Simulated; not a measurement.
CmCu in the CuAu-type structure

The computed numbers are results of PBE, scalar-relativistic (collinear spin) in a plane-wave PAW code at 420 eV, 10×10×5 k-mesh, Gaussian smearing of 0.05 eV. The datasets are the program's generated set soft_2.

```cif
data_structure
_symmetry_space_group_name_H-M 'P 1'
_symmetry_Int_Tables_number 1
_cell_length_a 3.5322
_cell_length_b 4.9609
_cell_length_c 7.0155
_cell_angle_alpha 45.002
_cell_angle_beta 90.000
_cell_angle_gamma 90.000
_cell_volume 86.93
loop_
_atom_site_label
_atom_site_type_symbol
_atom_site_fract_x
_atom_site_fract_y
_atom_site_fract_z
_atom_site_occupancy
Cm1 Cm 0.00000 0.00000 0.00000 1
Cu1 Cu 0.50000 0.50000 0.00000 1
Cm2 Cm 0.00000 0.00000 0.50000 1
Cu2 Cu 0.50000 0.50000 0.50000 1
```

The structure was built from a prototype; whether the compound forms in it isn't claimed.

Magnetic state: antiferromagnetic, site spin moments Cm 6.75, -6.75 μB.

Task: Which orbitals carry the states at the Fermi level, and how many states are there?

Result: Within 0.1 eV of it: Cm 6d 54 %, Cm 5f 27 %, Cu 3d 8 % (shares among the projected shells; no valence p shell of Cm is among them; no valence p shell of Cu is among them). The density of states at the Fermi level is about 2.3 states/eV per cell, averaged over 0.3 eV.

Density of states (tetrahedra, averaged over 0.5 eV; states/eV per cell of 4 atoms; energy in eV from the Fermi level; projections on Löwdin-orthogonalised atomic orbitals, summed over sites):

```csv
E,total,Cm 5f up,Cm 5f down,Cu 3d up,Cu 3d down,Cm 6d up
-6.60,0.1,0.0,0.0,0.0,0.0,0.0
-6.10,0.3,0.0,0.0,0.0,0.0,0.0
-5.60,0.4,0.0,0.0,0.0,0.0,0.0
-5.10,0.6,0.0,0.0,0.0,0.0,0.0
-4.60,0.8,0.0,0.0,0.0,0.0,0.1
-4.10,2.7,0.1,0.1,0.4,0.4,0.4
-3.60,11.9,1.6,1.6,3.1,3.1,0.8
-3.10,34.2,8.0,8.0,8.3,8.3,0.6
-2.60,21.2,4.1,4.1,6.1,6.1,0.2
-2.10,3.9,0.3,0.3,0.9,0.9,0.5
-1.60,0.9,0.0,0.0,0.1,0.1,0.2
-1.10,1.9,0.1,0.1,0.1,0.1,0.5
-0.60,3.3,0.2,0.2,0.2,0.2,0.9
-0.10,2.5,0.3,0.3,0.1,0.1,0.6
0.40,6.3,1.6,1.6,0.1,0.1,1.2
0.90,23.5,9.8,9.8,0.2,0.2,1.4
1.40,4.7,1.2,1.2,0.0,0.0,0.9
1.90,2.2,0.2,0.2,0.0,0.0,0.6
2.40,3.9,0.2,0.2,0.0,0.0,1.4
2.90,3.1,0.1,0.1,0.0,0.0,1.1
3.40,3.0,0.1,0.1,0.0,0.0,1.0
3.90,2.7,0.1,0.1,0.0,0.0,0.9
```

Without a U the 5f levels of Cm lie too near the Fermi level, so their share of the states there, and what hangs on it, is overstated. Spin–orbit coupling, which matters for such heavy elements, is left out. The run wasn't fully tested for a lower electronic state. Site moments are of spin, integrated over atomic spheres.

Timing: the run behind this (4 atoms in its input, 2 SCF iterations) took 5.4 min of wall time on 2 threads (processor not recorded). The program was a development build.
